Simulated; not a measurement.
Re (dhcp (α-La type)), relaxed and computed with several functionals (plane waves, PAW).

```json
[
 {"functional": "r²SCAN", "a (Å)": "2.759", "c (Å)": "8.909", "V (Å³/atom)": "14.68"},
 {"functional": "r²SCAN+D4", "a (Å)": "2.754", "c (Å)": "8.894", "V (Å³/atom)": "14.61"},
 {"functional": "PBE+D3(BJ)", "a (Å)": "?", "c (Å)": "?", "V (Å³/atom)": "?"},
 {"functional": "PBEsol", "a (Å)": "2.751", "c (Å)": "8.875", "V (Å³/atom)": "14.54"},
 {"functional": "LDA", "a (Å)": "2.738", "c (Å)": "8.824", "V (Å³/atom)": "14.32"}
]
```

Question: Complete the blanks.

Answer: 
- PBE+D3(BJ), a (Å): 2.758
- PBE+D3(BJ), c (Å): 8.899
- PBE+D3(BJ), V (Å³/atom): 14.65

Not the usual ambient phase: Re, dhcp (α-La type). All cells were relaxed under the symmetry of their starts (and spin orders); stability against distortions was not tested throughout. Rows with no word on spin ran without spin polarisation. Spin–orbit coupling is left out wherever it is not named.

Potentials: the earlier of the program's two PAW sets. The files were generated under PBE; for other functionals the program regenerates the frozen cores, and for LDA and PBEsol the local potential too.

The program is a plane-wave DFT code.
